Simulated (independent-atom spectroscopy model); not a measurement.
# Neutron scattering length density of Cs₂KGaF₆

Material: Cs₂KGaF₆, density 4.227 g/cm³ (from a DFT-relaxed cell). Calculated from tabulated bound coherent scattering lengths (real part) and cross sections, with absorption scaled as 1/v; nuclear scattering only.

Wavelength 2.36 Å.

```
Scattering length density                                : 2.90 × 10⁻⁶ Å⁻²
Critical q                                               : 0.0121 Å⁻¹
Absorption coefficient                                   : 0.430 cm⁻¹
Incoherent coefficient                                   : 0.00445 cm⁻¹
N × coherent cross section (no crystal structure)        : 0.208 cm⁻¹
1/e length, absorption and incoherent                    : 23.0 mm
X-ray scattering length density at Cu Kα (rₑNΣf₁, Henke) : 31.2 × 10⁻⁶ Å⁻²
```
